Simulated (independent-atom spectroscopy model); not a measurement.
Calculated: angle-resolved photoelectron peak ratio of a uniform film on a substrate, with effective attenuation lengths from TPP-2M inelastic mean free paths (nominal band gaps) corrected for elastic scattering by the single-scattering albedo, Dirac-Hartree-Slater cross sections, magic-angle geometry in the dipole approximation. Angles are from the surface normal. Film CuO (5.8 g/cm³) on Al₂O₃ (3.95 g/cm³), photon energy 9251.7 eV, peaks Cu 1s (film) and Al 1s (substrate).

Attenuation lengths: 0.579 nm for the film peak in the film, 9.47 nm for the substrate peak in the film and 12.7 nm in the substrate.

Question: The model is R = R∞·[1 − exp(−d/(L_f cos θ))]/exp(−d/(L_s cos θ)), with L_f and L_s the lengths of the film and substrate peaks in the film, and R∞ = 0.7758 the ratio of the two bulk signals. How thick is the film?

```csv
emission angle (°),film/substrate ratio
0,0.861
10,0.865
20,0.880
30,0.904
40,0.941
45,0.965
50,0.995
55,1.03
```

Answer: d = 1.6 nm. At normal emission 1 − exp(−d/L_f) = 0.937 and exp(−d/L_s) = 0.845, which gives R ≈ 0.861.
